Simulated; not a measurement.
SiS2 in space group Ibam (No. 72; S on 8j, Si on 4a) at seven volumes, plane-wave PAW PBE+D3(BJ), shape and atoms relaxed at each. One row is withheld.

```
V (Å³/atom)  P (GPa)  gap on the k-mesh (eV)
-----------  -------  ----------------------
21.670          1.65                    2.40
22.384          0.97                    2.47
23.098          0.42                    2.54
23.813          0.00                    2.62
24.527             ?                       ?
25.242         -0.54                    2.75
25.956         -0.72                    2.81
```

Task: Fit the shown pressures and predict the withheld one.

Result: P = (3/2)B₀(x^(7/2) − x^(5/2))[1 + (3/4)(B′ − 4)(x − 1)] with x = (V₀/V)^(2/3). Least squares on the six rows gives V₀ = 23.826 Å³/atom, B₀ = 12.0 GPa, B′ = 8.11. At V = 24.527, x = 0.9809 and P = -0.31 GPa. The run itself gave -0.31 GPa.

Task: Do the same for the gap.

Result: A parabola in y = ln(V/V₀) gives E_g = 2.62 + (2.3)y + (0)y² eV; at y = 0.0290 that is 2.68 eV. The run gave 2.68 eV.

The PBE+D3(BJ) relaxation kept the symmetry of its start.

Potentials: the later of the program's two PAW sets.
